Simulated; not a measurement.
# A decomposition energy, worked out: CaI

These are results of DFT PBE, scalar-relativistic, plane waves, PAW, not measurements. All cells share a 420 eV cutoff and Γ-centred k meshes spaced at most about 0.3 Å⁻¹ (about 0.25 or finer for metals, 2π included). No spin polarisation.

Formation energies are uncorrected and refer to the elements' standard structures at the same level.

All energies are static (0 K, no zero-point motion). No dispersion correction is applied, so the spacing and binding between layers, chains or molecules are poorly described (CaI2 P-3m1). These runs have no spin–orbit coupling, which can matter for I. In CaI P6/mmm an odd number of electrons in the primitive cell allows no gap without spin; a larger cell or a magnetic state could open one. A magnetic state wasn't ruled out in cells without spin, among them CaI P6/mmm. The reference form of I is held partly by dispersion forces, which this level lacks.

A trial structure of CaI (reached from: random cell; relaxed: space group P6/mmm (No. 191), a = 4.428 Å, c = 5.960 Å) has a formation energy of -0.718 eV/atom. At its composition the lowest mixture among the elements and 1 reference phase computed alike (others may be missing) consists of these:

```csv
phase,source,ΔE_f (eV/atom)
Ca (solid),element,0.000
CaI2 (P-3m1),Materials Project,-1.650
```

**Question.** Write the balanced decomposition and find its energy per atom, per formula unit and per mole of formula units.

**Answer.** Balancing Ca and I gives 2 CaI → Ca + CaI2. The left side holds 4 atoms, and the products take 1/4 (Ca) and 3/4 (CaI2) of them. The mixture therefore lies at 1/4 × (0.000) + 3/4 × (-1.650) = -1.238 eV/atom. The reaction energy is -1.238 − (-0.718) = -0.520 eV/atom. Times 2 atoms that is -1.040 eV per CaI, and times 96.485 it is -100 kJ per mole of CaI. Decomposition is downhill, so the trial structure is unstable against this mixture.
